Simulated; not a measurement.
CaF2:
```
CELL_PARAMETERS angstrom
      3.47327     0.00000     0.00000
      0.00000     4.12718     0.00000
      0.00000     0.00000     5.89658
ATOMIC_POSITIONS crystal
  Ca 0.00000 0.14437 0.70229
  Ca 0.00000 0.85563 0.20229
  F  0.50000 0.08980 0.97976
  F  0.50000 0.91020 0.47976
  F  0.00000 0.63291 0.85095
  F  0.00000 0.36709 0.35095
```

Relaxed with r²SCAN.

### Question
Give charges and volumes of the independent atoms from Bader basins, DFT-r²SCAN with PAW potentials.

### Answer


```json
[
 {"atom": "Ca1", "Bader charge (e)": "+1.67", "Bader volume (Å³)": "11.8"},
 {"atom": "F3", "Bader charge (e)": "-0.84", "Bader volume (Å³)": "15.0"},
 {"atom": "F5", "Bader charge (e)": "-0.83", "Bader volume (Å³)": "15.5"}
]
```

Space group Pmc2_1. The first step of the workflow began from a Materials Project structure, measured or hypothetical; the Crystallography Open Database copy checked does not list it. It is not the phase usual at ambient conditions (space group No. 225). The cell was relaxed with r²SCAN under the symmetry of its start; its stability against distortions is not shown here.

Potentials: the earlier of the program's two PAW sets. The files were generated under PBE; for other functionals the program regenerates the frozen cores, and for LDA and PBEsol the local potential too.
